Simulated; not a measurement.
ZrCl$_{4}$:
```cif
data_Cl8Zr2
_chemical_formula_sum 'Zr2 Cl8'
_space_group_name_H-M_alt 'P2/c'
_space_group_IT_number 13
_space_group_name_Hall '-P 2yc'
_cell_length_a 6.14400
_cell_length_b 7.14678
_cell_length_c 6.07515
_cell_angle_alpha 90.000
_cell_angle_beta 109.177
_cell_angle_gamma 90.000
loop_
_space_group_symop_operation_xyz
  'x, y, z'
  '-x, -y, -z'
  '-x, y, -z+1/2'
  'x, -y, z+1/2'
loop_
_atom_site_label
_atom_site_type_symbol
_atom_site_symmetry_multiplicity
_atom_site_Wyckoff_symbol
_atom_site_fract_x
_atom_site_fract_y
_atom_site_fract_z
_atom_site_occupancy
Zr1 Zr 2 e 0.00000 0.16895 0.25000 1
Cl1 Cl 4 g 0.73711 0.37300 0.00952 1
Cl2 Cl 4 g 0.23461 0.11061 0.99596 1
```

Relaxed with LDA.

Q: Decompose the optical modes at the zone centre into irreducible representations, and say which are infrared and Raman allowed.

A: Point group 2/m: Γ_opt = 7Ag + 6Au + 8Bg + 6Bu. Infrared: Au, Bu. Raman: Ag, Bg.

Q: Assign frequencies (DFPT, LDA (plane waves, PAW); without the LO–TO term).

A: Bg 44, Bu 49, Bg 78, Ag 79, Au 83, Bu 89, Bg 90, Ag 92, Bg 105, Bu 115, Au 119, Ag 128, Ag 134, Bg 140, Au 149, Bu 197, Bg 211, Ag 228, Au 229, Ag 287, Bu 292, Au 295, Bg 311, Au 383, Bg 395, Bu 397, Ag 404 cm⁻¹.

Subscripts of B labels follow the axes of the standard setting.

The first step of the workflow began from a Materials Project structure, measured or hypothetical; the Crystallography Open Database files this formula in space group No. 13, but the cells were not matched. Its standing as an ambient phase is unchecked. Symmetry was held in the LDA relaxation; its stability against distortions is not shown here. No spin polarisation was allowed. A crystal of weakly bound chains computed without a dispersion correction: the cell and the soft elastic constants depend strongly on that.

Potentials: the earlier of the program's two PAW sets. The files were generated under PBE; for other functionals the program regenerates the frozen cores, and for LDA and PBEsol the local potential too.
